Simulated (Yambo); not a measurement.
Yambo run on a free-standing InSe monolayer (symmetry P-6m2, slab cell 19.6 Å high). The wavefunctions are PBE (stringent potentials; Quantum ESPRESSO, PseudoDojo norm-conserving, 104 Ry, without SOC) ones on a 6×6×1 mesh (45 occupied bands); a = 4.004 Å, b = 4.004 Å, c = 19.600 Å, α = 90.00°, β = 90.00°, γ = 120.00°.

Yambo input:

```
rim_cut
gw0
dyson
el_el_corr
HF_and_locXC
ppa
em1d
rim_w
RandQpts= 1000000
RandGvec= 2 Ry
CUTGeo= "slab z"
EXXRLvcs= 104 Ry
VXCRLvcs= 416 Ry
Chimod= "HARTREE"
% BndsRnXp
 27 | 208 |
%
NGsBlkXp= 8 Ry
% LongDrXp
 1.0 | 1.0 | 0.0 |
%
RandGvecW= 873 mRy
PPAPntXp= 27.2114 eV
% GbndRnge
 1 | 208 |
%
GTermKind= "none"
DysSolver= "n"
ExtendOut
% QPkrange
 1 | 1 | 45 | 46 |
 2 | 2 | 45 | 45 |
%
```

k points by index: 1 = Γ, 2 = (0, 0.167).

Table of the .qp output:

```
#    K-point    Band    Eo [eV]    E [eV]    E-Eo [eV]    Vxc [eV]    Vnlxc [eV]    Sc|Eo [eV]    Sc|E [eV]    dSc/dw|Eo [eV]    Re(Z)    Im(Z)
#
    1    45    -0.072396    -0.655552    -0.583156    -12.52779    -14.54406    1.264906    1.433119    -7.846608    0.776174    -0.002528
    1    46    1.678971    2.479649    0.800678    -12.30301    -9.027749    -2.262080    -2.474580    -7.220029    0.790299    -0.002474
    2    45    0.000000    -0.563411    -0.563411    -12.79107    -14.78149    1.264473    1.427007    -7.847355    0.776157    -0.002506
```
(The two width columns are left out.) Convergence of these settings isn't established.

Geometry relaxed with PBEsol.
